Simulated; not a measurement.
**The Ca–Be system**

All numbers below come from DFT PBE, scalar-relativistic, plane waves, PAW. Settings: cutoff 420 eV, Γ-centred meshes spaced at most about 0.3 Å⁻¹, and about 0.25 Å⁻¹ or finer for metals (2π included), Gaussian smearing. No spin polarisation.

The zero of energy is the elements' standard structures at the same level; no fitted shifts are applied.

Temperature and zero-point effects are left out.

Database cells and invented structures were relaxed alike (other known phases may be missing); the table has the lowest at each composition. Materials Project cells can be hypothetical.

```
 phase    lowest structure                                        reached from  V (Å³/atom)  ΔE_f (eV/atom)  above hull (eV/atom)  gap on mesh (eV)
 Ca3Be     Pm-3n (No. 223)                                    A15 type (Pm-3n)         31.2           0.453                 0.479              0.00
 Ca2Be    P6/mmm (No. 191)                                 TbCd2 type (P6/mmm)         25.7           0.632                 0.666              0.00
Ca3Be2     Pm-3m (No. 221)                                         random cell         32.3           0.708                 0.749              0.00
Ca4Be3     Pm-3m (No. 221)                                   W3N4 type (Pm-3m)         29.2           0.579                 0.623              0.00
  CaBe  P6_3/mmc (No. 194)  a relaxed cell, shaken at random and relaxed again         22.6           0.220                 0.271              0.00
 CaBe2    I4/mcm (No. 140)                                 Th2Ag type (I4/mcm)         15.9           0.266                 0.335              0.00
 CaBe3     Fm-3m (No. 225)    TiAl3 (D0_22) type (I4/mmm), changed on relaxing         13.8           0.535                 0.612              0.00
 CaBe6     Pm-3m (No. 221)                                   EuB6 type (Pm-3m)         16.7           0.812                 0.900              0.00
CaBe13     Fm-3c (No. 226)                            a Materials Project cell          9.6          -0.095                 0.000              0.00
```

On the hull of the phases computed: CaBe13.

CaBe in this cell would release 271 meV/atom by parting into 46.2 % Ca + 53.8 % CaBe13 (shares of atoms). CaBe2 in this cell would release 0.33 eV/atom by parting into 28.2 % Ca + 71.8 % CaBe13 (shares of atoms). Ca3Be in this cell would release 0.48 eV/atom by parting into 73.1 % Ca + 26.9 % CaBe13 (shares of atoms). Some types were kept out of the candidates beforehand, so the set may lack a known form.
